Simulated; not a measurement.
Consider the following.

BePt:
```
CELL_PARAMETERS angstrom
      2.77247     0.00000     0.00000
      0.00000     2.77247     0.00000
      0.00000     0.00000     2.92114
ATOMIC_POSITIONS crystal
  Be 0.50000 0.50000 0.50000
  Pt 0.00000 0.00000 0.00000
```

This is the PBEsol-relaxed structure.

Task: All from plane-wave PAW PBEsol, unless another level is named. Estimate the formation energy from the elements (no fitted shifts).

Result: -0.77 eV/atom.

Task: Predict the density of states at the Fermi level.

Result: 0.21 states/eV per atom (mean over ±0.08 eV).

Space group P4/mmm (nearly CsCl type). The cell is a constructed one: a structure type filled with these elements; neither database checked (COD, Materials Project) lists it. Its standing as an ambient phase is unchecked. The cell is a CsCl type stretched along c (2.92 Å against 2.77 Å for a). The stress is nearly zero along both axes, so the stretch is a result at this level and no remainder of the relaxation. Symmetry was held in the PBEsol relaxation; whether a distortion lowers the energy is not shown. The run is not spin-polarised. The references are the lowest solids computed at this level, not always the standard phases. Scalar-relativistic: spin–orbit coupling is off unless named, which matters more the heavier the elements.

Potentials: the earlier of the program's two PAW sets. The files were generated under PBE; for other functionals the program regenerates the frozen cores, and for LDA and PBEsol the local potential too.
